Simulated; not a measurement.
Values for one crystal, relaxed and computed with plane-wave PAW PBEsol; other levels are named.

```yaml
volume_per_atom: 14.05 Å³
band_gap: 0.09 eV (indirect)
debye_temperature_from_the_elastic_constants: 238 K
Bulk modulus (Birch–Murnaghan fit): 38.1 GPa
electron_effective_mass: 0.21, 4.2, 13 mₑ (principal values)
mechanical_stability: stable (all eigenvalues of C positive)
zone_centre_stability: no imaginary mode at Γ
```

Q: Which compound is it?
A) BeS, rock salt
B) BaF2, Pnma (Ba on 4c, F on 4c, F on 4c)
C) AgF2, Pbca (Ag on 4a, F on 8c)
D) LaCuSeO, P4/nmm (La on 2c, Cu on 2b, Se on 2c, O on 2a)

A: C, AgF2, Pbca (Ag on 4a, F on 8c)

The first step of the workflow began from a Materials Project structure, measured or hypothetical; the Crystallography Open Database files this formula in space group No. 61, but the cells were not matched. Whether it is the stable phase at ambient conditions was not checked. The PBEsol relaxation kept the symmetry of its start, as lowered by the spin order. Magnetic state: antiferromagnetic, the only order run, not a proven ground state. No Hubbard U is applied. A crystal of weakly bound layers computed without a dispersion correction: the cell and the soft elastic constants depend strongly on that. Point labels and valley counts follow the cell and symmetry of the run, lower than the named group. Spin–orbit coupling is left out wherever it is not named.

Potentials: the later of the program's two PAW sets.
